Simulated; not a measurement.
BaTiO3 (cubic perovskite), relaxed and computed with several functionals (plane waves, PAW). Much of their spread follows the volume that each gives.

| functional | V (Å³/atom) | B₀ by P(V) fit (GPa) |
|---|---|---|
| HSE06 | 12.58 | 186 |
| r²SCAN | 12.75 | 181 |
| PBE | 12.99 | ? |
| LDA | 12.19 | 195 |

Fit a straight line to ln B₀ against ln V and predict the withheld value.

Least squares on the 3 shown rows: ln B₀ = -1.63 × ln V + (9.350), with a scatter of 0 %. For PBE this gives 176. The run itself gave 163, outside the scatter: the line misses something about this case.

Not the usual ambient phase: BaTiO3, cubic perovskite. Unstable at this level: BaTiO3, cubic perovskite with r²SCAN; BaTiO3, cubic perovskite with LDA. All cells were relaxed under the symmetry of their starts (and spin orders); stability against distortions was not tested throughout. Rows with no word on spin ran without spin polarisation. Scalar-relativistic: spin–orbit coupling is off unless named, which matters more the heavier the elements.

Potentials: the earlier of the program's two PAW sets. The files were generated under PBE; for other functionals the program regenerates the frozen cores, and for LDA and PBEsol the local potential too.

The program is a plane-wave DFT code.
